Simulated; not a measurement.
TiO$_{2}$:
```cif
data_O8Ti4
_chemical_formula_sum 'Ti4 O8'
_space_group_name_H-M_alt 'Pnma'
_space_group_IT_number 62
_space_group_name_Hall '-P 2ac 2n'
_cell_length_a 5.97534
_cell_length_b 3.77137
_cell_length_c 9.04454
_cell_angle_alpha 90.000
_cell_angle_beta 90.000
_cell_angle_gamma 90.000
loop_
_atom_site_label
_atom_site_type_symbol
_atom_site_symmetry_multiplicity
_atom_site_Wyckoff_symbol
_atom_site_fract_x
_atom_site_fract_y
_atom_site_fract_z
_atom_site_occupancy
Ti1 Ti 4 c 0.00533 0.75000 0.36395 1
O1 O 4 c 0.03248 0.25000 0.41740 1
O2 O 4 c 0.24792 0.25000 0.74070 1
```

Relaxed at zero pressure with plane-wave PAW PBE.

### Question
The volume is raised by 3 % and shape and atoms relax at that volume. What pressure results, and how do the axes share the change?

### Answer
-2.9 GPa; a 1.4 %, b 1.3 %, c 0.3 %; the energy rises by 4 meV/atom.

### Question
The gap sampled on the k-mesh is 2.96 eV before. And after?

### Answer
2.67 eV.

### Question
Give the new structure.

### Answer

Space group Pnma (No. 62); a = 6.058 Å, b = 3.820 Å, c = 9.071 Å, α = β = γ = 90.00°

```json
[
 {"atom": "Ti", "site": "4c", "symmetry": ".m.", "x": "0.0004", "y": "0.7500", "z": "0.3628"},
 {"atom": "O", "site": "4c", "symmetry": ".m.", "x": "0.0008", "y": "0.2500", "z": "0.4168"},
 {"atom": "O", "site": "4c", "symmetry": ".m.", "x": "0.2493", "y": "0.2500", "z": "0.7501"}
]
```

The Pnma distortion all but vanishes on expansion: the x of Ti and of the first O goes to nearly 0 and the second O sits almost at (1/4, 1/4, 3/4), so within the relaxation's tolerance the structure is body-centred Imma (No. 74), and Pnma is only the label at tight tolerance. No other phase was compared at this pressure.

The first step of the workflow began from a Materials Project structure, measured or hypothetical; the Crystallography Open Database files this formula in space group No. 62, but the cells were not matched. It is not the phase usual at ambient conditions (space group No. 61, 136, 141). Symmetry was held in the PBE relaxation; phonons on a q-mesh show no instability. No spin polarisation was allowed.

Potentials: the later of the program's two PAW sets.
